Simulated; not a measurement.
SnC (wurtzite, space group No. 186) at seven volumes, PBEsol (plane waves, PAW), shape and atoms relaxed at each. One row is withheld.

```
V (Å³/atom)  P (GPa)  gap on the k-mesh (eV)
-----------  -------  ----------------------
14.472             ?                       ?
14.950          9.67                    1.31
15.427          4.43                    1.14
15.904          0.00                    0.96
16.381         -3.74                    0.78
16.858         -6.89                    0.61
17.335         -9.55                    0.44
```

Q: Fit the shown pressures and predict the withheld one.

A: Third-order Birch–Murnaghan: P = (3/2)B₀(x^(7/2) − x^(5/2))[1 + (3/4)(B′ − 4)(x − 1)] with x = (V₀/V)^(2/3). Least squares on the six rows gives V₀ = 15.904 Å³/atom, B₀ = 135.4 GPa, B′ = 4.65. At V = 14.472, x = 1.0649 and P = 15.92 GPa. The run itself gave 15.86 GPa.

Q: Do the same for the gap.

A: A parabola in y = ln(V/V₀) gives E_g = 0.96 + (-5.9)y + (-2)y² eV; at y = -0.0944 that is 1.49 eV. The run gave 1.49 eV.

Space group P6_3mc (wurtzite). The start of the workflow was typed in or built on a structure type; neither database checked (COD, Materials Project) lists it. The PBEsol relaxation kept the symmetry of its start; its stability against distortions is not shown here. Its formation energy is positive at this level, so this hypothetical phase is unstable against separation into tin and carbon. Spin–orbit coupling is left out wherever it is not named.

Potentials: the earlier of the program's two PAW sets. The files were generated under PBE; for other functionals the program regenerates the frozen cores, and for LDA and PBEsol the local potential too.
